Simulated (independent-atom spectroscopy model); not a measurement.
Simulated: angle-resolved photoelectron peak ratio of a uniform film on a substrate, with effective attenuation lengths from TPP-2M inelastic mean free paths (nominal band gaps) corrected for elastic scattering by the single-scattering albedo, Dirac-Hartree-Slater cross sections, magic-angle geometry in the dipole approximation. Angles are from the surface normal. Film CaF₂ (2.83 g/cm³) on GaAs (5.32 g/cm³), photon energy 5414.7 eV, peaks Ca 1s (film) and As 2p3/2 (substrate).

Attenuation lengths: 3.49 nm for the film peak in the film, 9.07 nm for the substrate peak in the film and 6.23 nm in the substrate.

Q: The model is R = R∞·[1 − exp(−d/(L_f cos θ))]/exp(−d/(L_s cos θ)), with L_f and L_s the lengths of the film and substrate peaks in the film, and R∞ = 1.731 the ratio of the two bulk signals. How thick is the film?

```csv
emission angle (°),film/substrate ratio
0,8.92
10,9.15
20,9.95
30,11.6
40,14.9
45,17.9
50,22.6
55,30.9
```

A: d = 15 nm. At normal emission 1 − exp(−d/L_f) = 0.986 and exp(−d/L_s) = 0.191, which gives R ≈ 8.92.
